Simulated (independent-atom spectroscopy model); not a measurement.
## ZrAl₂: X-ray fluorescence

Material: ZrAl₂, density 4.578 g/cm³ (from a DFT-relaxed cell). Simulated primary fluorescence of a thick homogeneous sample (Sherman equation, xraylib cascade cross sections); no secondary enhancement or detector response. Only a fixed set of main lines is modelled (Kα, Kβ; from Sc Lℓ, Lη, Lα, Lβ1-4,6,15, Lγ1-3; from Gd Mα and Mβ, which are rough), and Siegbahn partners within 80 eV are merged at their weighted mean. Lines under 1 keV or 0.3 % are left out.

Conditions: 40 keV photons, incidence 60°, take-off 40° from the surface.

```tsv
energy (keV)	assignment	relative intensity	depth (μm)
15.691	Zr Kα2	51.7	65
15.775	Zr Kα1	100.0	65
17.662	Zr Kβ1,3	31.1	82
17.969	Zr Kβ2	4.6	84
```

The depth is the 1/e sampling depth of each line in this geometry.

No peak is listed for Al: its lines are not excited, lie outside the range or fall under the cut.
